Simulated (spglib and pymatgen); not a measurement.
**La(PPd)$_{2}$ in I4/mmm**

Space group I4/mmm (No. 139); a = b = 4.2121 Å, c = 9.9335 Å, α = β = γ = 90.00°

```tsv
atom	site	symmetry	x	y	z
La	2a	4/mmm	0.0000	0.0000	0.0000
P	4e	4mm	0.0000	0.0000	0.3869
Pd	4d	-4m2	0.0000	0.5000	0.2500
```

Q: List all atoms of the conventional cell.

A: 10 atoms, in fractional coordinates:

| atom | x | y | z |
|---|---|---|---|
| La | 0.0000 | 0.0000 | 0.0000 |
| La | 0.5000 | 0.5000 | 0.5000 |
| P | 0.0000 | 0.0000 | 0.3869 |
| P | 0.0000 | 0.0000 | 0.6131 |
| P | 0.5000 | 0.5000 | 0.1131 |
| P | 0.5000 | 0.5000 | 0.8869 |
| Pd | 0.0000 | 0.5000 | 0.2500 |
| Pd | 0.0000 | 0.5000 | 0.7500 |
| Pd | 0.5000 | 0.0000 | 0.2500 |
| Pd | 0.5000 | 0.0000 | 0.7500 |

The structure is the DFT-relaxed one (GGA, GGA+U or r2SCAN) of Materials Project entry mp-1207202. By spglib and pymatgen, symprec 0.01 Å.
